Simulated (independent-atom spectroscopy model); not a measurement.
Calculated thin-foil intensities (RBEB ionisation, xraylib yields and rates) for an ideal detector. Only a fixed set of main lines is modelled (Kα, Kβ; from Sc Lℓ, Lη, Lα, Lβ1-4,6,15, Lγ1-3; from Gd Mα and Mβ, which are rough), and Siegbahn partners within 80 eV are merged at their weighted mean. Lines under 0.5 % are left out. Conditions: 60 keV beam, spectrum up to 20 keV.

**Question.** Which composition gives this spectrum?

```
energy (keV)  relative intensity
       0.615                0.54
       0.705                 5.1
       0.718                 1.4
       1.645               100.0
       1.699                29.5
       2.016                 1.0
       2.293                27.0
       2.395                 9.7
       2.467                 2.1
       2.518                0.91
       6.400                 5.4
       6.960                 1.9
       7.058                0.72
       7.893                41.5
       8.905                 3.2
       9.023                17.1
       9.163                 4.1
       9.346                 7.2
      10.516                 3.1
      10.866                 1.8
      17.374                 2.3
      17.479                 4.4
      19.601                 1.1
```

In this model the signal per atom, relative to the largest, is 0.482 for the peak at 6.400, 1.00 for the peak at 1.645, 0.608 for the peak at 2.293.

A. Hf₁₀Fe₂Mo₅
B. Hf₁₀Fe₃Mo₈
C. Hf₁₀FeMo₃
D. Hf₉FeMo₄

**Answer.** D. Assignments: 0.615 Fe Lℓ, 0.705 Fe Lα1,2, 0.718 Fe Lβ1, 1.645 Hf Mα1,2, 1.699 Hf Mβ, 2.016 Mo Lℓ, 2.293 Mo Lα1,2, 2.395 Mo Lβ1, 2.467 Mo Lβ3,4, 2.518 Mo Lβ2,15, 6.400 Fe Kα1,2, 6.960 Hf Lℓ, 7.058 Fe Kβ1,3, 7.893 Hf Lα1,2, 8.905 Hf Lβ4, 9.023 Hf Lβ1, 9.163 Hf Lβ3, 9.346 Hf Lβ2,15, 10.516 Hf Lγ1, 10.866 Hf Lγ2,3, 17.374 Mo Kα2, 17.479 Mo Kα1, 19.601 Mo Kβ1,3. Intensity over signal per atom gives Fe 5.4/0.482 ≈ 11, Hf 100.0/1.00 ≈ 100, Mo 27.0/0.608 ≈ 44, in the ratio 1 : 9 : 4.
